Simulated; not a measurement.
A run. Input:

Input:
```yaml
crystal:
  lattice:
    - [5.4302907574, 0.0, 0.0]
    - [-2.7151453787, 4.7027697459, 0.0]
    - [0.0, 0.0, 11.6969924033]
  atoms:
    - { symbol: K, position: [0.0, 0.0, 0.0] }
    - { symbol: K, position: [0.0, 0.0, 0.5] }
    - { symbol: K, position: [0.3333333333, 0.6666666667, 0.25] }
    - { symbol: K, position: [0.6666666667, 0.3333333333, 0.75] }
    - { symbol: Te, position: [0.3333333333, 0.6666666667, 0.6304301213] }
    - { symbol: Te, position: [0.6666666667, 0.3333333333, 0.3695698787] }
    - { symbol: Te, position: [0.6666666667, 0.3333333333, 0.1304301213] }
    - { symbol: Te, position: [0.3333333333, 0.6666666667, 0.8695698787] }
kpoints:
  mp_grid: { grid: [6, 6, 3] }
  band_path:
    path:
      - [[0.0, 0.0, 0.0], [0.5, 0.0, 0.0], [0.3333333333, 0.3333333333, 0.0], [0.0, 0.0, 0.0], [0.0, 0.0, 0.5], [0.5, 0.0, 0.5], [0.3333333333, 0.3333333333, 0.5], [0.0, 0.0, 0.5]]  # Γ-M-K-Γ-A-L-H-A
      - [[0.5, 0.0, 0.5], [0.5, 0.0, 0.0]]  # L-M
      - [[0.3333333333, 0.3333333333, 0.5], [0.3333333333, 0.3333333333, 0.0]]  # H-K
      - [VBM, CBM]
    npoints: 12
basis: { xc_grid: 2 }
hamiltonian:
  xc: lda
  pseudopotentials: { kind: paw }
scf:
  n_extra_bands: 16
  convergence: { dr2_threshold: 0.0000000001 }
  occupations: { method: fixed }
checkpoint: { write: static.run }
output:
  forces: true
  stress: true
  eigenvalues: true
  cutoff_correction: 700 eV
  dos:
    e_range: [-15.0, 12.0]
    de: 0.05
    nscf_kmesh: { grid: [9, 9, 4] }
    projected: { site_lists: { cell: [K, Te] } }
```

Output (shortened):

```
Pseudopotential: K, paw, valence charge 9
Pseudopotential: Te, paw, valence charge 16
Functional definition: SPW92
Crystal: 8 atoms, lattice volume = 298.711 Å³
Basis set: ecut = 420 eV, 5793 PW (Γ), exchange–correlation on 80×80×160 points (8 copies of the dense FFT grid, shifted against one another)
Bands: 66, of which v1, the nominal top of the filled ones, is band 50 counted from 1 (49 counted from 0)
Symmetry: 24 space group operations
Space group: P63/mmc (ITA 194), of the structure as read, at distance tolerance 6.7e-5 Å
k-points: 14 of 108
SCF iter   1: F=—  HF=-33300.443501 eV  |F-HF|=—  |Δ(HF+E_count)|=         —  Δρ=4.79e-3  dr2=3.21e-2  ethr=1.77e-3  ⟨swp⟩=5.4  Hψ=3278  notcnv=0  defer=195
preconditioner: auto → Resta (q_TF=auto, 2.273 Å⁻¹)
SCF iter   2: F=—  HF=-33300.434490 eV  |F-HF|=—  |Δ(HF+E_count)|=   9.01e-3  Δρ=2.42e-3  dr2=8.01e-3  ethr=3.21e-5  ⟨swp⟩=3.1  Hψ=1723  notcnv=0  defer=196
SCF iter   3: F=—  HF=-33300.432984 eV  |F-HF|=—  |Δ(HF+E_count)|=   1.51e-3  Δρ=3.15e-4  dr2=3.76e-4  ethr=8.01e-6  ⟨swp⟩=3.0  Hψ=1492  notcnv=0  defer=196
SCF iter   4: F=—  HF=-33300.432974 eV  |F-HF|=—  |Δ(HF+E_count)|=   1.06e-5  Δρ=8.71e-5  dr2=3.25e-5  ethr=3.76e-7  ⟨swp⟩=3.0  Hψ=1478  notcnv=0  defer=190
SCF iter   5: F=—  HF=-33300.432974 eV  |F-HF|=—  |Δ(HF+E_count)|=   8.60e-7  Δρ=2.71e-5  dr2=2.21e-6  ethr=3.25e-8  ⟨swp⟩=2.0  Hψ=1464  notcnv=0  defer=174
SCF iter   6: F=—  HF=-33300.433077 eV  |F-HF|=—  |Δ(HF+E_count)|=   1.03e-4  Δρ=4.73e-6  dr2=7.98e-8  ethr=2.21e-9  ⟨swp⟩=3.0  Hψ=1464  notcnv=0  defer=165
SCF iter   7: F=—  HF=-33300.433077 eV  |F-HF|=—  |Δ(HF+E_count)|=   6.10e-8  Δρ=9.62e-7  dr2=2.65e-9  ethr=7.98e-11  ⟨swp⟩=2.6  Hψ=1330  notcnv=0  defer=165
SCF iter   8: F=—  HF=-33300.433077 eV  |F-HF|=—  |Δ(HF+E_count)|=   1.04e-9  Δρ=2.13e-7  dr2=1.50e-10  ethr=2.65e-12  ⟨swp⟩=2.0  Hψ=1464  notcnv=0  defer=165
SCF iter   9: F=-33300.433077 eV  HF=-33300.433077 eV  |F-HF|=7.28e-12  |Δ(HF+E_count)|=  5.82e-11  Δρ=4.65e-8  dr2=8.43e-12  ethr=1.00e-12  ⟨swp⟩=16.9  Hψ=6106  notcnv=0
SCF 1 converged in 9 iterations: F = -33300.433077 eV  dr2 = 8.43e-12
NSCF: frozen V_eff on 28 k-points
NSCF: frozen V_eff on 28 k-points
NSCF: frozen V_eff on 2 k-points
NSCF: frozen V_eff on 3 k-points
NSCF: frozen V_eff on 3 k-points
NSCF: frozen V_eff on 3 k-points
NSCF: frozen V_eff on 3 k-points
NSCF: frozen V_eff on 124 k-points
NSCF: frozen V_eff on 36 k-points
SCF converged after 9 iterations
Free energy (F): -33300.433077 eV
Harris-Foulkes:  -33300.433077 eV  (|F-HF|=7.28e-12)
Internal energy: -33300.433077 eV  (E = F + TS)
E sigma→0 (E₀):  -33300.433077 eV
Estimated correction to a cutoff of 700 eV: -0.006093 eV
Fermi energy:    5.052622 eV
--- Per-component energies (eV) ---
  E_band       = -1606.494803
  E_kinetic    = 1745.907342
  E_local      = -8609.791966  (includes V_loc(G=0)·N_el)
  E_nonlocal   = -1155.748113
  E_hartree    = 4571.909422
  E_xc         = -1028.518817
  E_vxc        = -1075.222901  (∫ρ·V_xc dr)
  E_paw        = -21012.686295  (= ΣΔE_a)
  E_vpaw       = -1655.457128  (= ΣTr[D̂ρ^β])
  E_aug_tail   = -0.000826  (compensation charges beyond the density's cutoff)
  E_ewald      = -7815.248468
  E_core_change = 3.744645  (= ΣΔE_core)
  E_smearing   =  0.000000  (= −TS)
  E_closure    =  0.000000  (closes the sum)
  Σ components = -33300.433077   (vs F -33300.433077, Δ=0.00e0)
  [band-id]    e_kinetic+e_local+e_nonlocal+2·e_hartree+e_vxc+e_vpaw+e_augmentation_tail = -1606.494750   (vs E_band -1606.494803, Δ=5.31e-5)
--- Forces (eV/Å), atoms counted from 1 ---
  atom   1  K      0.00000000     0.00000000     0.00000000
  atom   2  K      0.00000000     0.00000000     0.00000000
  atom   3  K      0.00000000     0.00000000     0.00000000
  atom   4  K      0.00000000     0.00000000     0.00000000
  atom   5  Te     0.00000000     0.00000000    -0.00016925
  atom   6  Te     0.00000000     0.00000000     0.00016925
  atom   7  Te     0.00000000     0.00000000    -0.00016925
  atom   8  Te     0.00000000     0.00000000     0.00016925
  max |Σ_I F_I| component: 2.35e-19 eV/Å
--- Stress (GPa, compression-positive) ---
       -0.000329       0.000000       0.000000
        0.000000      -0.000329       0.000000
        0.000000       0.000000       0.001572
  P = ⅓ Tr σ = 0.0003 GPa (0.003 kbar)
--- Band table (eV; the first three rows and the last of 14) ---
  k-point 0: bands = ["-31.0749", "-31.0748", "-30.9432", "-30.9432", "-30.9429", "-30.9428", "-30.9427", "-30.9427", "-30.9041", "-30.9041", "-30.9036", "-30.9036", "-30.6927", "-30.6927", "-30.6927", "-30.6927", "-30.6890", "-30.6890", "-30.6889", …
  k-point 1: bands = ["-31.0749", "-31.0748", "-30.9431", "-30.9431", "-30.9429", "-30.9428", "-30.9428", "-30.9428", "-30.9040", "-30.9040", "-30.9037", "-30.9037", "-30.6927", "-30.6927", "-30.6927", "-30.6927", "-30.6889", "-30.6889", "-30.6889", …
  k-point 2: bands = ["-31.0749", "-31.0748", "-30.9432", "-30.9432", "-30.9429", "-30.9428", "-30.9427", "-30.9427", "-30.9041", "-30.9041", "-30.9036", "-30.9036", "-30.6927", "-30.6927", "-30.6927", "-30.6926", "-30.6890", "-30.6890", "-30.6889", …
  k-point 13: bands = ["-31.0748", "-31.0748", "-30.9431", "-30.9430", "-30.9430", "-30.9428", "-30.9428", "-30.9428", "-30.9040", "-30.9038", "-30.9038", "-30.9037", "-30.6927", "-30.6927", "-30.6927", "-30.6926", "-30.6890", "-30.6889", "-30.6889", …
```

Cost: roughly 2.9 core-minutes on shared cores.

Space group P6_3/mmc. The first step of the workflow began from a Materials Project structure, measured or hypothetical; the Crystallography Open Database files this formula in space group No. 194, but the cells were not matched. Its standing as an ambient phase is unchecked. The cell was relaxed with LDA under the symmetry of its start; whether a distortion lowers the energy is not shown. Scalar-relativistic: spin–orbit coupling is off unless named, which matters more the heavier the elements.

Potentials: the later of the program's two PAW sets.

The program is a plane-wave DFT code.
